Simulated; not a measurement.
## Sensitivity of the gradients in MoS2 with Ge replacing Mo to the input

This input was run with an electronic-structure code:

```yaml
crystal:
  lattice:
    - [9.507, 0.0, 0.0]
    - [-4.7535, 8.2333035138, 0.0]
    - [0.0, 0.0, 12.324]
  atoms:
    - { symbol: Ge, position: [0.1111111111, 0.2222222222, 0.25] }
    - { symbol: Mo, position: [0.1111111111, 0.5555555556, 0.25] }
    - { symbol: Mo, position: [0.1111111111, 0.8888888889, 0.25] }
    - { symbol: Mo, position: [0.4444444444, 0.2222222222, 0.25] }
    - { symbol: Mo, position: [0.4444444444, 0.5555555556, 0.25] }
    - { symbol: Mo, position: [0.4444444444, 0.8888888889, 0.25] }
    - { symbol: Mo, position: [0.7777777778, 0.2222222222, 0.25] }
    - { symbol: Mo, position: [0.7777777778, 0.5555555556, 0.25] }
    - { symbol: Mo, position: [0.7777777778, 0.8888888889, 0.25] }
    - { symbol: Mo, position: [0.2222222222, 0.1111111111, 0.75] }
    - { symbol: Mo, position: [0.2222222222, 0.4444444444, 0.75] }
    - { symbol: Mo, position: [0.2222222222, 0.7777777778, 0.75] }
    - { symbol: Mo, position: [0.5555555556, 0.1111111111, 0.75] }
    - { symbol: Mo, position: [0.5555555556, 0.4444444444, 0.75] }
    - { symbol: Mo, position: [0.5555555556, 0.7777777778, 0.75] }
    - { symbol: Mo, position: [0.8888888889, 0.1111111111, 0.75] }
    - { symbol: Mo, position: [0.8888888889, 0.4444444444, 0.75] }
    - { symbol: Mo, position: [0.8888888889, 0.7777777778, 0.75] }
    - { symbol: S, position: [0.1111111111, 0.2222222222, 0.623] }
    - { symbol: S, position: [0.1111111111, 0.5555555556, 0.623] }
    - { symbol: S, position: [0.1111111111, 0.8888888889, 0.623] }
    - { symbol: S, position: [0.4444444444, 0.2222222222, 0.623] }
    - { symbol: S, position: [0.4444444444, 0.5555555556, 0.623] }
    - { symbol: S, position: [0.4444444444, 0.8888888889, 0.623] }
    - { symbol: S, position: [0.7777777778, 0.2222222222, 0.623] }
    - { symbol: S, position: [0.7777777778, 0.5555555556, 0.623] }
    - { symbol: S, position: [0.7777777778, 0.8888888889, 0.623] }
    - { symbol: S, position: [0.2222222222, 0.1111111111, 0.123] }
    - { symbol: S, position: [0.2222222222, 0.4444444444, 0.123] }
    - { symbol: S, position: [0.2222222222, 0.7777777778, 0.123] }
    - { symbol: S, position: [0.5555555556, 0.1111111111, 0.123] }
    - { symbol: S, position: [0.5555555556, 0.4444444444, 0.123] }
    - { symbol: S, position: [0.5555555556, 0.7777777778, 0.123] }
    - { symbol: S, position: [0.8888888889, 0.1111111111, 0.123] }
    - { symbol: S, position: [0.8888888889, 0.4444444444, 0.123] }
    - { symbol: S, position: [0.8888888889, 0.7777777778, 0.123] }
    - { symbol: S, position: [0.1111111111, 0.2222222222, 0.877] }
    - { symbol: S, position: [0.1111111111, 0.5555555556, 0.877] }
    - { symbol: S, position: [0.1111111111, 0.8888888889, 0.877] }
    - { symbol: S, position: [0.4444444444, 0.2222222222, 0.877] }
    - { symbol: S, position: [0.4444444444, 0.5555555556, 0.877] }
    - { symbol: S, position: [0.4444444444, 0.8888888889, 0.877] }
    - { symbol: S, position: [0.7777777778, 0.2222222222, 0.877] }
    - { symbol: S, position: [0.7777777778, 0.5555555556, 0.877] }
    - { symbol: S, position: [0.7777777778, 0.8888888889, 0.877] }
    - { symbol: S, position: [0.2222222222, 0.1111111111, 0.377] }
    - { symbol: S, position: [0.2222222222, 0.4444444444, 0.377] }
    - { symbol: S, position: [0.2222222222, 0.7777777778, 0.377] }
    - { symbol: S, position: [0.5555555556, 0.1111111111, 0.377] }
    - { symbol: S, position: [0.5555555556, 0.4444444444, 0.377] }
    - { symbol: S, position: [0.5555555556, 0.7777777778, 0.377] }
    - { symbol: S, position: [0.8888888889, 0.1111111111, 0.377] }
    - { symbol: S, position: [0.8888888889, 0.4444444444, 0.377] }
    - { symbol: S, position: [0.8888888889, 0.7777777778, 0.377] }
kpoints:
  mp_grid: { grid: [3, 3, 2] }
scf:
  occupations: { method: fermi_dirac, width: 0.01 }
  max_iter: 50
hamiltonian:
  xc: pbe
  pseudopotentials: { kind: paw }
output:
  forces: true
  stress: true
  populations: true
  efg:
    quadrupole_moments_barn: { Ge: -0.196, Mo: -0.022, S: -0.0694 }
    contact_densities: true
basis:
  ecutwfc: "80 eV"
```

```sh
dft run input.yaml --threads 4 --pin off --max-ram 8192MiB --backend cpu --events-out ev --progress --plain --runs-dir out
```

It converged. Of its output the block on the nuclei alone is shown, without the SCF iterations, energies, forces and stress (one atom of each set):

```
--- PAW observables at the nuclei: V_zz in 10²¹ V/m², potentials from the cell's mean, atoms counted from 1 ---
  atom   1  Ge V_zz =    +3.506414   η = 0.0000   by run symmetry: allowed   C_q = -16.6178 MHz
            electrostatic potential = -4169.705773 V   contact ρ = none
  atom   2  Mo V_zz =    +2.730706   η = 0.9233   by run symmetry: allowed   C_q = -1.4526 MHz
            electrostatic potential = -6275.511628 V   contact ρ = none
  atom   6  Mo V_zz =    -0.894468   η = 0.0000   by run symmetry: allowed   C_q = +0.4758 MHz
            electrostatic potential = -6275.321348 V   contact ρ = none
  atom   8  Mo V_zz =    -1.438056   η = 0.0000   by run symmetry: allowed   C_q = +0.7650 MHz
            electrostatic potential = -6275.401215 V   contact ρ = none
  atom  10  Mo V_zz =    -0.850034   η = 0.1194   by run symmetry: allowed   C_q = +0.4522 MHz
            electrostatic potential = -6275.660598 V   contact ρ = none
  atom  12  Mo V_zz =    -0.992279   η = 0.1513   by run symmetry: allowed   C_q = +0.5279 MHz
            electrostatic potential = -6275.568265 V   contact ρ = none
  atom  14  Mo V_zz =    -0.861903   η = 0.0686   by run symmetry: allowed   C_q = +0.4585 MHz
            electrostatic potential = -6275.603349 V   contact ρ = none
  atom  19  S  V_zz =    -2.884740   η = 0.0000   by run symmetry: allowed   C_q = +4.8408 MHz
            electrostatic potential = -1633.187777 V   contact ρ = 19774.056728 e/Å³
  atom  20  S  V_zz =    -2.502088   η = 0.0286   by run symmetry: allowed   C_q = +4.1987 MHz
            electrostatic potential = -1633.076612 V   contact ρ = 19773.771216 e/Å³
  atom  24  S  V_zz =    -2.454332   η = 0.0000   by run symmetry: allowed   C_q = +4.1186 MHz
            electrostatic potential = -1633.102163 V   contact ρ = 19773.690423 e/Å³
  atom  26  S  V_zz =    -2.550216   η = 0.0000   by run symmetry: allowed   C_q = +4.2795 MHz
            electrostatic potential = -1633.120314 V   contact ρ = 19773.690102 e/Å³
  atom  28  S  V_zz =    +3.499118   η = 0.5714   by run symmetry: allowed   C_q = -5.8718 MHz
            electrostatic potential = -1633.526923 V   contact ρ = 19776.533370 e/Å³
  atom  30  S  V_zz =    -1.973463   η = 0.1397   by run symmetry: allowed   C_q = +3.3116 MHz
            electrostatic potential = -1633.127844 V   contact ρ = 19774.097568 e/Å³
  atom  32  S  V_zz =    -3.243938   η = 0.3709   by run symmetry: allowed   C_q = +5.4436 MHz
            electrostatic potential = -1632.975873 V   contact ρ = 19774.028718 e/Å³
```

Q: Can these gradients be trusted, and how do they compare with a run on standard settings?

A: No. Against the standard input the change is `basis.ecutwfc`: not typed → 80 eV; `scf.max_iter`: not typed → 50. A site carries the number of its first atom; V_zz in 10²¹ V/m².

| site | atom | V_zz standard | η standard | V_zz here | η here |
| --- | --- | --- | --- | --- | --- |
| Ge | 1 | -4.22 | 0.00 | 3.51 | 0.00 |
| Mo2 | 2 | -9.19 | 0.22 | 2.73 | 0.92 |
| Mo6 | 6 | -7.39 | 0.00 | -0.89 | 0.00 |
| Mo8 | 8 | -8.27 | 0.00 | -1.44 | 0.00 |
| Mo10 | 10 | -7.48 | 0.00 | -0.85 | 0.12 |
| Mo12 | 12 | -7.45 | 0.00 | -0.99 | 0.15 |
| Mo14 | 14 | -7.39 | 0.01 | -0.86 | 0.07 |
| S20 | 20 | -5.14 | 0.00 | -2.50 | 0.03 |
| S24 | 24 | -5.14 | 0.00 | -2.45 | 0.00 |
| S28 | 28 | -3.50 | 0.08 | 3.50 | 0.57 |
| S30 | 30 | -4.73 | 0.06 | -1.97 | 0.14 |
| S32 | 32 | -5.43 | 0.05 | -3.24 | 0.37 |

The largest change of V_zz along a kept axis is on Ge, from -4.22 to 3.51. In per cent, |V_zz| changes by -89 to -83 on Mo, -58 to -40 on S (all sites that start above 2, bar those whose gradient vanishes or changes sign or whose main axis turns by over 40°). Where |V_zz| stays above 0.1 and the axes keep their order, η moves most on S32, from 0.05 to 0.37. V_zz changes sign on Ge (same axis). On Mo2, S28 the largest principal value lies along another axis in the second run, so the two V_zz can't be compared directly. The table leaves out 2 of the 14 sites, with |V_zz| up to 5.31; their tensors move by 2.57 at most along any direction. The statements above cover all sites. At these positions the changed run has forces up to 3.5 eV/Å, so its atoms aren't at their own equilibrium. SCF iterations: 12 and 20. New warnings: cutoff below recommended. The changed input holds a cutoff far too low, so its numbers aren't properties of the crystal.

On the reference run: The run isn't spin-polarised, and a state with spin may lie lower. The defect repeats with the cell of 54 atoms, so it feels its images: sites between two images don't show the values beside a lone defect, and zeros or small values of η there can come from the images' arrangement. Mo and S carry a gradient in the pure host already, so the values there aren't the defect's effect alone. The defect cell has no gap above 0.1 eV on its mesh, so the values can hang on the smearing and the k-mesh. Without spin–orbit coupling (the program notes it for Mo) the gradients can shift by some per cent, and by up to a factor of two, as the program warns. The neighbours have not yet relaxed around the defect (largest force 1.1 eV/Å), so a real crystal will differ.

Cost: of two timed runs behind this (inputs of 54 atoms), the shorter took 25 s of wall time and the longer 87 s, on 4 threads of Arm Neoverse V2. The machines were shared, and the program was a development build.
